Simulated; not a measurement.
CuCl (zinc blende, F-43m) at seven volumes, the unnamed program at the LDA level (PAW), scaled uniformly. One row is withheld.

```json
[
 {"V (Å³/atom)": "16.063", "P (GPa)": "8.88", "gap on the k-mesh (eV)": "0.88"},
 {"V (Å³/atom)": "16.593", "P (GPa)": "5.36", "gap on the k-mesh (eV)": "0.79"},
 {"V (Å³/atom)": "17.122", "P (GPa)": "2.43", "gap on the k-mesh (eV)": "0.71"},
 {"V (Å³/atom)": "17.652", "P (GPa)": "-0.01", "gap on the k-mesh (eV)": "0.64"},
 {"V (Å³/atom)": "18.181", "P (GPa)": "-2.05", "gap on the k-mesh (eV)": "0.57"},
 {"V (Å³/atom)": "18.711", "P (GPa)": "?", "gap on the k-mesh (eV)": "?"},
 {"V (Å³/atom)": "19.241", "P (GPa)": "-5.16", "gap on the k-mesh (eV)": "0.45"}
]
```

Fit the shown pressures and predict the withheld one.

P = (3/2)B₀(x^(7/2) − x^(5/2))[1 + (3/4)(B′ − 4)(x − 1)] with x = (V₀/V)^(2/3). Least squares on the six rows gives V₀ = 17.649 Å³/atom, B₀ = 74.3 GPa, B′ = 5.06. At V = 18.711, x = 0.9618 and P = -3.75 GPa. The run itself gave -3.75 GPa.

Do the same for the gap.

A parabola in y = ln(V/V₀) gives E_g = 0.64 + (-2.4)y + (2)y² eV; at y = 0.0584 that is 0.51 eV. The run gave 0.51 eV.

The LDA relaxation kept the symmetry of its start; phonons on a q-mesh show no instability. The run is not spin-polarised.

Potentials: the earlier of the program's two PAW sets. The files were generated under PBE; for other functionals the program regenerates the frozen cores, and for LDA and PBEsol the local potential too.
